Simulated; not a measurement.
One crystal and one scan (energy over volume and axial ratio) at two levels, PBE (plane waves to 420 eV, PAW, scalar-relativistic) and r2SCAN (plane waves to 500 eV, PAW, scalar-relativistic), each from its own relaxed cell and on its own mesh. The cell shown is that of PBE.

BeSe (zinc blende)

```
CELL_PARAMETERS angstrom
      0.00000     2.58889     2.58889
      2.58889     0.00000     2.58889
      2.58889     2.58889     0.00000
ATOMIC_POSITIONS crystal
  Se 0.75000 0.75000 0.75000
  Be 0.00000 0.00000 0.00000
```

Two coordinates are scanned: the volume, and the ratio of the stretch along z (the conventional c axis) to the stretch across it. Atoms keep their fractional coordinates.

The energy includes the smearing's −TS. BeSe was relaxed with its symmetry unable to fall. Percentages come from the unrounded values. Both scans cover V/V₀ from 0.960 to 1.040 and (c/a)/(c/a)₀ from 0.960 to 1.040.

Results of PBE:

```
Quantity                                                     Result
-----------------------------------------------------------  ------
Lattice constant a (Å)                                        5.178
Band gap of the relaxed cell, no spin-orbit coupling (eV)      2.67
Shear modulus C′ = (C11 − C12)/2 (fit, atoms clamped) (GPa)      39
```

Task: Estimate the r2SCAN values.

Result: 
| quantity | r2SCAN | PBE − r2SCAN |
|---|---|---|
| Lattice constant a (Å) | 5.162 | +0.016 (+0.3 %) |
| Band gap of the relaxed cell, no spin-orbit coupling (eV) | 3.12 | -0.45 (-14 %) |
| Shear modulus C′ = (C11 − C12)/2 (fit, atoms clamped) (GPa) | 41 | -2 (-5 %) |

PBE gives the higher value for: lattice constant a. PBE gives the lower value for: band gap of the relaxed cell, no spin-orbit coupling.

(A scan under strain: stresses follow from slopes of the energy per volume, elastic moduli from its curvatures.)
